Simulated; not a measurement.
Several occupations of a rutile lattice at one composition, 2 Ge, 2 V; 8 O. Sites, in fractions of the cell -4.319 0.000 2.808; 4.319 0.000 2.808; 0.000 4.319 -2.808 Å:

| cell | sites |
| --- | --- |
| all | Ge (0.50 0.50 0.00), O (0.00 0.30 0.30), O (0.00 0.69 0.69), O (0.06 0.25 0.81), O (0.45 0.25 0.20), O (0.50 0.20 0.69), O (0.50 0.81 0.30), O (0.56 0.75 0.81), O (0.94 0.75 0.20) |
| 1 | Ge (0.25 0.75 0.50), V (0.00 0.00 0.00), V (0.75 0.25 0.50) |
| 2 | Ge (0.75 0.25 0.50), V (0.00 0.00 0.00), V (0.25 0.75 0.50) |
| 3 | Ge (0.00 0.00 0.00), V (0.25 0.75 0.50), V (0.75 0.25 0.50) |

Each was relaxed without symmetry on coarser meshes and computed once more. Theory: DFT PBE, scalar-relativistic, plane waves, PAW.

Plane waves to 420 eV, a k mesh through Γ of 8×8×7 on the computed 12-atom cell and Gaussian smearing (0.10 eV); no spin polarisation.

Warren–Cowley parameters of the first shell of the sublattice with most elements (negative: unlike neighbours preferred):
```
cell Ge-V
   1  -1.00
   2  -1.00
   3   1.00
```

Cells 1 and 2 are most likely one occupation up to symmetry.

Forces of up to 0.03 eV/Å remain on the final mesh.

Question: Which occupation is lowest in energy, and by how much?

Answer: Cell 3.
| cell | E − E(lowest) (meV/atom) | V (Å³/atom) |
| --- | --- | --- |
| 3 | 0.0 | 9.85 |
| 2 | 29.8 | 9.90 |
| 1 | 29.8 | 9.89 |

Spin polarisation was left out, and a magnetic state may lie lower.

Cost: 6 runs of about 18 core-minutes in all (earlier runs that led there not counted), on Arm Neoverse V2 (shared hosts).